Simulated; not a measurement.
RbH:
```
CELL_PARAMETERS angstrom
      0.00000     2.96278     2.96278
      2.96278     0.00000     2.96278
      2.96278     2.96278     0.00000
ATOMIC_POSITIONS crystal
  Rb 0.50000 0.50000 0.50000
  H  0.00000 0.00000 0.00000
```

Tensor components refer to the Cartesian frame of this cell.

Q: Give the high-frequency dielectric tensor and the Born effective charge tensors of the independent atoms from DFPT, the unnamed program at the PBEsol level (PAW).

A: 
ε∞:
```
2.96  0.00  0.00
0.00  2.96  0.00
0.00  0.00  2.96
```
Z* of atom 1 (Rb), rows: field, columns: displacement, in e:
```
1.03  0.00  0.00
0.00  1.03  0.00
0.00  0.00  1.03
```
Z* of atom 2 (H), rows: field, columns: displacement, in e:
```
-1.03   0.00   0.00
 0.00  -1.03   0.00
 0.00   0.00  -1.03
```

Static charges for comparison (Bader): Rb1 +0.73, H2 -0.73 e. Born charges measure polarisation by displacement and can exceed these by far.

Space group Fm-3m (rock salt). The workflow started from a Materials Project entry (that database holds measured and hypothetical structures alike); the Crystallography Open Database files this formula in space group No. 225, but the cells were not matched. Whether it is the stable phase at ambient conditions was not checked. The PBEsol relaxation kept the symmetry of its start; its stability against distortions is not shown here. Spin–orbit coupling is left out wherever it is not named.

Potentials: the later of the program's two PAW sets.
